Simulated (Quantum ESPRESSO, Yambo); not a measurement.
## MoSe₂ monolayer: DFT and GW levels

```xyz
3
Lattice="3.2834 0.0000 0.0000 -1.6417 2.8435 0.0000 0.0000 0.0000 16.3000" Properties=species:S:1:pos:R:3 pbc="T T T"
Se     0.0000     1.8957    -1.6750
Se     0.0000     1.8957     1.6750
Mo     1.6417     0.9478     0.0000
```

The layer was cut from Materials Project entry mp-1634 and relaxed with PBE+D3(BJ) in a cell 16.3 Å high, with the Coulomb interaction truncated along z.

Starting point: norm-conserving PBE (stringent potentials; Quantum ESPRESSO, 104 Ry, without SOC). G0W0 in Yambo: 6×6×1 Γ-centred k mesh, bands 20 to 122 and a 6 Ry block in the screening, 122 bands in G with the Bruneval-Gonze terminator, plasmon pole fitted at 27.2 eV, slab-truncated Coulomb interaction, stochastic integration of W near q = 0.

```
Item                                              Value
----------------------------------------------  -------
PBE gap along the band path                     1.55 eV
PBE gap between the mesh's edge points (K → K)  1.55 eV
G0W0 gap between the same points                2.25 eV
```

| k point | band | E PBE (eV) | E QP (eV) | shift (eV) | Z |
|---|---|---|---|---|---|
| Γ | VB | -0.36 | -0.43 | -0.07 | 0.74 |
| Γ | CB | 2.92 | 3.68 | 0.76 | 0.74 |
| M | VB | -0.61 | -0.78 | -0.18 | 0.75 |
| M | CB | 1.96 | 2.80 | 0.84 | 0.73 |
| K | VB | 0.00 | 0.06 | 0.06 | 0.73 |
| K | CB | 1.55 | 2.31 | 0.75 | 0.73 |

Energies count from the PBE valence-band maximum.

Convergence of the G0W0 settings was not tested.

Spin-orbit splittings are left out.
